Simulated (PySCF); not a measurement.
Data sheet of the cation C2H6B⁺ (charge +1, singlet; connectivity C[B]C, written without the charge)

| quantity | value | level | conditions |
|---|---|---|---|
| highest occupied level | -18.51 eV | M06-2X/def2-TZVPD, PySCF | [1] |
| highest occupied level | -15.62 eV | PBE/def2-TZVPD, PySCF | [1] |
| highest occupied level | -16.04 eV | r2SCAN/def2-TZVPD, PySCF | [2] |
| mean static polarisability | 33.6 bohr³ | M06-2X/def2-TZVPD, PySCF | [1] |
| mean static polarisability | 35.2 bohr³ | PBE/def2-TZVPD, PySCF | [1] |
| mean static polarisability | 34.2 bohr³ | r2SCAN/def2-TZVPD, PySCF | [2] |
| orbital gap | 11.99 eV | M06-2X/def2-TZVPD, PySCF | [1] |
| orbital gap | 7.11 eV | PBE/def2-TZVPD, PySCF | [1] |
| orbital gap | 7.95 eV | r2SCAN/def2-TZVPD, PySCF | [2] |

[1] gas phase, geometry ωB97X-D3(BJ)/def2-TZVP. [2] gas phase, geometry r2SCAN-D4/def2-TZVP.

Read each number with its level of theory.
